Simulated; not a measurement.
# Fields on a plane of BN (space group Fmm2)

```
BN
1.0
    0.00000     3.27766     2.15332
    1.24513     0.00000     2.15332
    1.24513     3.27766     0.00000
B N
1 1
Direct
  0.00013   0.00013   0.99987
  0.66657   0.66657   0.33343
```

The slice is a (101) plane (indices of the conventional cell) through the point (0.667, 0.667, 0.333) (fractional), spanned by u = [1 0 -1] and v = [1 -1 1] in vectors of this cell: u (2.49 Å) and v (6.56 Å, at 90° to u). It covers one period; positions are fractions (u, v).

Atoms on it: N at (0.00, 0.00). Other atoms lie within 1 Å of the plane.

The numbers are results of LDA (plane waves to 420 eV, PAW, scalar-relativistic), not measurements. k mesh 16×16×16. These are valence fields of a PAW run, semicore shells included where kept as valence: close to a nucleus they are smooth pseudo fields. BN was relaxed with its symmetry unable to fall. This structure of BN comes from the Materials Project and wasn't matched to a measured cell, so whether it has been observed is unchecked; the measured ambient cells at hand have space group No. 186 or 194 or 216.

```
|xxxx000000000000xx|
|xx0000221111220000|
|334466665555666655|
|888888887777888888|
|999999999999999999|
|999999999999999999|
|999999999988888888|
|778899998877666666|
|557788776633110022|
|115566663300000000|
|002255440000xxxxxx|
|001144330000xxxxxx|
|002255440000xxxxxx|
|115566663300000000|
|557788776633110022|
|778899998877666666|
|999999999988888888|
|999999999999999999|
|999999999999999999|
|888888887777888888|
|335566665555666644|
|xx0000221111220000|
|xxxx000000000000xx|
|xxxxxx00000000xxxx|
```
Scale: ten equal steps from 1.00 (start of '0') to 9.35 (end of '9'), in the order '0123456789'. Values: electrostatic potential energy of an electron, from the cell's mean, in eV. The map has 9 points along u (two characters each, u = 0 at the left) and 24 along v (v = 0 in the bottom row). Points within 0.6 Å of a nucleus are blanked (x), as the pseudised field means little there. Values under 1 eV are set to 1. The zero, the cell's mean, hangs on the PAW cores.

```tsv
v \ u	0.00	0.11	0.22	0.33	0.44	0.56	0.67	0.78	0.89
0.92	0.3	0.2	-0.1	-0.3	-0.5	-0.5	-0.3	-0.1	0.2
0.83	-0.7	-0.7	-0.8	-1.0	-1.1	-1.1	-1.0	-0.8	-0.7
0.75	-1.4	-1.4	-1.5	-1.5	-1.6	-1.5	-1.5	-1.4	-1.4
0.67	-1.1	-1.2	-1.3	-1.2	-1.2	-1.1	-1.0	-1.0	-1.0
0.58	-0.5	-0.7	-0.8	-0.7	-0.6	-0.4	-0.3	-0.3	-0.4
0.50	-0.3	-0.4	-0.5	-0.5	-0.4	-0.2	0.0	0.0	-0.1
0.42	-0.5	-0.7	-0.8	-0.7	-0.6	-0.4	-0.3	-0.3	-0.4
0.33	-1.1	-1.2	-1.3	-1.2	-1.2	-1.1	-1.0	-1.0	-1.0
0.25	-1.4	-1.4	-1.5	-1.5	-1.6	-1.5	-1.5	-1.4	-1.4
0.17	-0.7	-0.7	-0.8	-1.0	-1.1	-1.1	-1.0	-0.8	-0.7
0.08	0.3	0.2	-0.1	-0.3	-0.5	-0.5	-0.3	-0.1	0.2
0.00	0.6	0.6	0.3	0.0	-0.2	-0.2	0.0	0.3	0.6
```

Values: log₁₀ of the valence density in e/Å³. The scale is logarithmic, as a density can span decades between atoms and voids.
